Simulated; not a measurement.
## Collinear states of MoPt$_{3}$

Theory: DFT r2SCAN, scalar-relativistic, plane waves, PAW.

```cif
data_structure
_symmetry_space_group_name_H-M 'P 1'
_symmetry_Int_Tables_number 1
_cell_length_a 3.9795
_cell_length_b 3.9795
_cell_length_c 3.9795
_cell_angle_alpha 90.000
_cell_angle_beta 90.000
_cell_angle_gamma 90.000
_cell_volume 63.02
loop_
_atom_site_label
_atom_site_type_symbol
_atom_site_fract_x
_atom_site_fract_y
_atom_site_fract_z
_atom_site_occupancy
Mo1 Mo 0.00000 0.00000 0.00000 1
Pt1 Pt 0.50000 0.50000 0.00000 1
Pt2 Pt 0.50000 0.00000 0.50000 1
Pt3 Pt 0.00000 0.50000 0.50000 1
```

```json
{"plane-wave cutoff": "500 eV", "Γ-centred k-mesh": "10×10×10", "occupation rule": "Gaussian smearing, 0.1 eV", "list of starting moments (μB, in atom order)": "1 0 0 0", "check for lower electronic states after the SCF": "off"}
```

A propagation vector, in units of the reciprocal vectors, doubles the cell, which takes an equally dense mesh. r2SCAN tends to overstate moments in metals, so a weak moment here may be absent in the real material. Site moments are spin moments in atom-centred spheres that scale with the neighbour distance. The states are those that the runs reached from these starts; a lower one can exist.

Problem. Starts tried: no spin; ferromagnetic; antiferromagnetic, doubled cell, propagation vector (1/2, 1/2, 1/2). Which state comes out lowest, and what are the moments?

Solution. The lowest state is ferromagnetic, reached from the start “ferromagnetic”, with site moments (μB) Mo +1.63, Pt +0.09 (×3).

| start | ends | energy above lowest (meV/atom) | site moments (μB) | gap on mesh (eV) | P (GPa) |
| --- | --- | --- | --- | --- | --- |
| no spin | non-magnetic | 69.5 | none over 0.05 | metal | -8.4 |
| ferromagnetic | ferromagnetic | 0.00 | Mo +1.63, Pt +0.09 (×3) | metal | -5.6 |
| antiferromagnetic, doubled cell, propagation vector (1/2, 1/2, 1/2) | antiferromagnetic | 16.6 | Mo +1.64, Mo -1.64 | metal | -5.2 |

Cost: 3 runs of about 3.2 core-minutes in all, on Arm Neoverse V1 (shared hosts).